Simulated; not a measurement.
Starting cell, Ti (space group P6/mmm):

```
Ti
1.0
    8.90185     0.00000     0.00000
   -2.22546     3.85461     0.00000
    0.00000     0.00000     2.77064
Ti
6
Direct
  0.00000   0.00000   0.00000
  0.50000   0.00000   0.00000
  0.16667   0.66667   0.50000
  0.66667   0.66667   0.50000
  0.33333   0.33333   0.50000
  0.83333   0.33333   0.50000
```

The atoms are displaced by Q × the pattern below (from a DFPT mode at M = (0.5, 0.0, 0.0), largest move 1; Q in Å), at fixed cell. (q is in reciprocal vectors of the primitive cell; the cell shown is doubled to hold the pattern.)

| atom | x | y | z |
|---|---|---|---|
| Ti3 | 0.866 | 0.500 | 0.000 |
| Ti4 | -0.866 | -0.500 | 0.000 |
| Ti5 | 0.866 | 0.500 | 0.000 |
| Ti6 | -0.866 | -0.500 | 0.000 |

Atoms not listed stay in place.

Level of theory: LDA (plane waves to 420 eV, PAW, scalar-relativistic). k mesh 6×12×17 (Γ-centred), Fermi-Dirac smearing 0.05 eV. E stands for the smeared free energy. Left out: 2 of 13 points, with atoms too close for the PAW data. With partly filled bands, energies and forces of such displacements shift with the k mesh and the smearing. This is the ω phase of Ti, known from high-pressure experiments; the structure comes from the Materials Project. At ambient conditions Ti is hcp (space group No. 194), and at high temperature bcc (No. 229). Ti is run without spin polarisation. Ti was relaxed with its symmetry unable to fall. The zero of ΔE is the undisplaced structure. The last digit holds for this mesh only.

```tsv
Q (Å)	ΔE (meV/cell)
-0.0833	122.9
-0.0667	withheld
-0.0500	44.2
-0.0333	19.6
-0.0167	4.9
0.0000	0.0
0.0167	4.9
0.0333	19.6
0.0500	44.2
0.0667	withheld
0.0833	122.9
```

Problem. Fit an even polynomial form (powers 2, 4) to the given rows and predict ΔE at Q = -0.0667.

Solution. Least squares on the 9 given rows: ΔE = (17660)·Q² + (7228)·Q⁴, in meV/cell with Q in Å; root-mean-square residual 0.01 meV/cell. At -0.0667 the fit gives 78.7 meV/cell; the calculation gives 78.6 meV/cell, so they agree within the rounding of Q and ΔE. That rounding also leaves the small Q⁴ coefficient poorly determined: the curve is almost purely harmonic over this range. The quadratic term alone would give 78.6 meV/cell.

(A displaced cell: forces are minus the slopes of the energy, force constants its curvatures, and phonons follow from these.)
